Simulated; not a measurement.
MgIn2O4:
```yaml
crystal:
  lattice:
    - [0.00000, 4.47542, 4.47542]
    - [4.47542, 0.00000, 4.47542]
    - [4.47542, 4.47542, 0.00000]
  atoms:
    - { symbol: In, position: [0.62500, 0.62500, 0.62500] }
    - { symbol: In, position: [0.12500, 0.62500, 0.62500] }
    - { symbol: In, position: [0.62500, 0.12500, 0.62500] }
    - { symbol: In, position: [0.62500, 0.62500, 0.12500] }
    - { symbol: Mg, position: [0.25000, 0.25000, 0.25000] }
    - { symbol: Mg, position: [0.00000, 0.00000, 0.00000] }
    - { symbol: O, position: [0.86892, 0.86892, 0.86892] }
    - { symbol: O, position: [0.39324, 0.86892, 0.86892] }
    - { symbol: O, position: [0.86892, 0.39324, 0.86892] }
    - { symbol: O, position: [0.86892, 0.86892, 0.39324] }
    - { symbol: O, position: [0.38108, 0.38108, 0.38108] }
    - { symbol: O, position: [0.85676, 0.38108, 0.38108] }
    - { symbol: O, position: [0.38108, 0.85676, 0.38108] }
    - { symbol: O, position: [0.38108, 0.38108, 0.85676] }
```

DFT-PBEsol with PAW potentials gives a gap of 1.92 eV without spin–orbit coupling, maximum at Γ, minimum at Γ.

Question: What happens when spin–orbit coupling is switched on?

Answer: The gap hardly moves, to 1.92 eV; maximum at Γ, minimum at Γ.

Question: How large is the spin–orbit splitting of the valence top at Γ?

Answer: The fourfold level lies 0.00 eV above the split-off pair.

Question: Give the electron effective mass with spin–orbit coupling.

Answer: 0.25 mₑ (isotropic).

Question: Give the hole effective mass with spin–orbit coupling, band 1 of 3 at the edge.

Answer: 2.1 along [110], 1.9 along [111] (mₑ).

Question: Give the hole effective mass with spin–orbit coupling, band 2 of 3 at the edge.

Answer: 0.96 along [100], 1.1 along [110], 1.1 along [111] (mₑ).

Question: Give the hole effective mass with spin–orbit coupling, band 3 of 3 at the edge.

Answer: 1.2 along [100], 1.3 along [110], 1.3 along [111] (mₑ).

Space group Fd-3m (spinel). The cell is a constructed one: a structure type filled with these elements; the Crystallography Open Database copy checked does not list it. Its standing as an ambient phase is unchecked. The PBEsol relaxation kept the symmetry of its start; whether a distortion lowers the energy is not shown.

Potentials: the earlier of the program's two PAW sets. The files were generated under PBE; for other functionals the program regenerates the frozen cores, and for LDA and PBEsol the local potential too.
